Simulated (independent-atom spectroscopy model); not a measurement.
## X-ray reflectivity of In₂O₃ / Si

Simulated: specular X-ray reflectivity by Parratt recursion with Névot-Croce roughness and Henke factors; no beam divergence or background; θ is the grazing angle of incidence, not 2θ. Photon energy 10000 eV; layers from the top.

```
layer  density (g/cm³)  thickness (nm)  roughness of its top (nm)
In₂O₃             7.02            5.85                        0.5
   Si             2.33       substrate                       0.15
```

| θ (°) | log₁₀ R |
| --- | --- |
| 0.1 | -0.02 |
| 0.15 | -0.04 |
| 0.2 | -0.20 |
| 0.25 | -0.39 |
| 0.3 | -0.60 |
| 0.35 | -0.83 |
| 0.4 | -1.08 |
| 0.45 | -1.38 |
| 0.5 | -1.72 |
| 0.55 | -2.14 |
| 0.6 | -2.69 |
| 0.65 | -3.48 |
| 0.7 | -3.68 |
| 0.75 | -3.20 |
| 0.8 | -2.98 |
| 0.85 | -2.90 |
| 0.9 | -2.91 |
| 0.95 | -2.99 |
| 1 | -3.12 |
| 1.05 | -3.32 |
| 1.1 | -3.59 |
| 1.15 | -3.99 |
| 1.2 | -4.65 |
| 1.25 | -6.73 |
| 1.3 | -4.86 |
| 1.35 | -4.38 |
| 1.4 | -4.17 |
| 1.45 | -4.08 |
| 1.5 | -4.07 |
| 1.55 | -4.13 |
| 1.6 | -4.24 |
| 1.65 | -4.41 |
| 1.7 | -4.65 |
| 1.75 | -4.97 |
| 1.8 | -5.33 |
| 1.85 | -5.52 |
| 1.9 | -5.35 |
| 1.95 | -5.15 |
| 2 | -5.02 |
| 2.05 | -4.95 |

The reflectivity stays below one half from 0.25° on. Away from its ends the grid shows 3 minima deeper than 0.02 in log₁₀ R, and log₁₀ R is -5.0 at 2.05°.
